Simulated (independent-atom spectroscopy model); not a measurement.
**X-ray reflectivity of GaAs / WSe₂ / Pd / SiC / SrTiO₃**

Model calculation of the specular X-ray reflectivity by Parratt recursion with Névot-Croce roughness and Henke factors; no beam divergence or background; θ is the grazing angle of incidence, not 2θ. Photon energy 10000 eV; layers from the top.

```csv
layer,density (g/cm³),thickness (nm),roughness of its top (nm)
GaAs,4.8,52.8,0.94
WSe₂,9.01,7.45,0.39
Pd,11.44,56.1,0.43
SiC,3.14,8.05,0.27
SrTiO₃,5.12,substrate,0.23
```

```
θ (°)  log₁₀ R
 0.06    -0.01
 0.07    -0.01
 0.08    -0.01
 0.09    -0.01
  0.1    -0.01
 0.11    -0.01
 0.12    -0.01
 0.13    -0.01
 0.14    -0.01
 0.15    -0.02
 0.16    -0.02
 0.17    -0.02
 0.18    -0.02
 0.19    -0.03
  0.2    -0.03
 0.21    -0.04
 0.22    -0.06
 0.23    -0.11
 0.24    -1.07
 0.25    -0.23
 0.26    -0.99
 0.27    -0.29
 0.28    -0.25
 0.29    -0.54
  0.3    -0.40
 0.31    -0.26
 0.32    -0.34
 0.33    -0.57
 0.34    -0.44
 0.35    -0.42
 0.36    -0.73
 0.37    -1.32
 0.38    -1.20
 0.39    -1.42
  0.4    -2.29
 0.41    -2.19
 0.42    -1.84
 0.43    -1.53
 0.44    -2.36
 0.45    -5.05
 0.46    -2.06
 0.47    -1.53
 0.48    -1.81
 0.49    -2.23
  0.5    -2.34
 0.51    -1.95
 0.52    -1.79
 0.53    -2.06
 0.54    -1.95
 0.55    -2.07
```

The reflectivity stays below one half from 0.32° on. Away from its ends the grid shows 9 minima deeper than 0.02 in log₁₀ R, and log₁₀ R is -2.1 at 0.55°. Above the critical angle this step would barely resolve the fastest fringes.
